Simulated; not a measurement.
According to the unnamed program at the LDA level (PAW), MoSe2 in the trigonal phase (R3m; Mo on 3a, Se on 3a, Se on 3a) relaxes to a = 3.253 Å, c = 19.030 Å. Mo has 6 nearest neighbours from 2.50 Å (trigonal prismatic); Se on 3a has 3 nearest neighbours from 2.50 Å (trigonal pyramidal); Se on 3a has 3 nearest neighbours from 2.50 Å (trigonal pyramidal). Against the elements it lies at -0.73 eV/atom, with no fitted shifts.

The Kohn–Sham gap is 0.73 eV (indirect). The screened hybrid HSE06 puts the gap at 1.26 eV. Gap from LDA with spin–orbit coupling: 0.71 eV. Electrons at the band edge weigh 0.44, 0.51, 0.69 mₑ (principal values). The hole mass is 0.78, 0.78, 1.4 mₑ (principal values).

Perturbation theory gives ε∞ = 16.9 (xx = yy), 9.05 (zz). Born charges are Mo -1.64, Se +0.79 to +0.85 e. Bader charges are Mo +0.90, Se -0.45 e.

The workflow started from a Materials Project entry (that database holds measured and hypothetical structures alike); the Crystallography Open Database copy checked does not list it. It is not the phase usual at ambient conditions (space group No. 194). The cell was relaxed with LDA under the symmetry of its start; its stability against distortions is not shown here. The run is not spin-polarised. A crystal of weakly bound layers computed without a dispersion correction: the cell and the soft elastic constants depend strongly on that. The references are the lowest solids computed at this level, not always the standard phases. Scalar-relativistic: spin–orbit coupling is off unless named, which matters more the heavier the elements.

Potentials: the later of the program's two PAW sets.
